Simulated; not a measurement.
Relaxed-ion elastic tensor of SrSnO$_{3}$ (cubic perovskite, Pm-3m) in GPa (Voigt order), the unnamed program at the PBEsol level (PAW); density 6.32 g/cm³, 13.37 Å³ per atom.

```
 309  81.9  81.9   0.0   0.0   0.0
81.9   309  81.9   0.0   0.0   0.0
81.9  81.9   309   0.0   0.0   0.0
 0.0   0.0   0.0  83.6   0.0   0.0
 0.0   0.0   0.0   0.0  83.6   0.0
 0.0   0.0   0.0   0.0   0.0  83.6
```

### Question
Is the crystal mechanically stable?

### Answer
Yes: the smallest eigenvalue of C is 83.6 GPa.

### Question
Work out the Voigt, Reuss and Hill averages.

### Answer
K_V = 158, K_R = 158, K_H = 158; G_V = 95.6, G_R = 93.5, G_H = 94.5 GPa.

### Question
Give Young's modulus, Poisson's ratio, Pugh's ratio and the universal anisotropy index.

### Answer
E = 9KG/(3K + G) = 236 GPa; ν = 0.25; K/G = 1.67 (near the Pugh limit of 1.75, no verdict); A_U = 5G_V/G_R + K_V/K_R − 6 = 0.11.

### Question
Estimate the sound speeds and the Debye temperature.

### Answer
v_l = √((K + 4G/3)/ρ) = 6700 m/s, v_t = √(G/ρ) = 3870 m/s, mean 4300 m/s; Θ = (h/k)(3n/4πV)^(1/3) v_m = 539 K.

### Question
Give the Zener ratio and Young's modulus along [100], [110] and [111].

### Answer
A = 2C44/(C11 − C12) = 0.74; 1/E = S11 − 2(S11 − S12 − S44/2)Γ with Γ = 0, 1/4, 1/3 gives 275, 226, 213 GPa.

### Question
Solve the Christoffel equation for the three sound speeds along [100], [110], [111].

### Answer
Eigenvalues of C_ijkl n_j n_l equal ρv². In km/s, slowest first: [100] 3.64, 3.64, 7.00; [110] 3.64, 4.24, 6.65; [111] 4.05, 4.05, 6.53.

A made-up cell: these elements were put on the sites of a structure type; the Crystallography Open Database files this formula in space group No. 221, but the cells were not matched. Whether it is the stable phase at ambient conditions was not checked. The cell was relaxed with PBEsol under the symmetry of its start. At this level the phase is dynamically unstable (imaginary phonons). Scalar-relativistic: spin–orbit coupling is off unless named, which matters more the heavier the elements.

Potentials: the later of the program's two PAW sets.
